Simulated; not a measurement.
Al2W (Fddd) was relaxed and computed twice (plane waves, PAW), once with PBE and once with PBEsol.

|  | run 1 | run 2 |
|---|---|---|
| cell | a = 4.9586 Å, b = 8.3476 Å, c = 8.9498 Å, α = 90.00°, β = 90.00°, γ = 90.00° | a = 4.9204 Å, b = 8.2737 Å, c = 8.8912 Å, α = β = γ = 90.00° |
| ΔH_f (eV/atom) | -0.06 | -0.05 |
| B₀ by P(V) fit (GPa) | 159 | 167 |

Q: Which run used which functional?

A: Run 1 is PBE, run 2 is PBEsol.

Typed or built starts, not in the databases checked: Al2W, Fddd (Al on 16f, W on 8b). All cells were relaxed under the symmetry of their starts (and spin orders); stability against distortions was not tested throughout. Named crystals with no word on spin ran without spin polarisation. Scalar-relativistic: spin–orbit coupling is off unless named, which matters more the heavier the elements.

Potentials: the earlier of the program's two PAW sets. The files were generated under PBE; for other functionals the program regenerates the frozen cores, and for LDA and PBEsol the local potential too.

The program is a plane-wave DFT code.

Formation energies count from the lowest solids of the elements computed at the same level, not from gases.
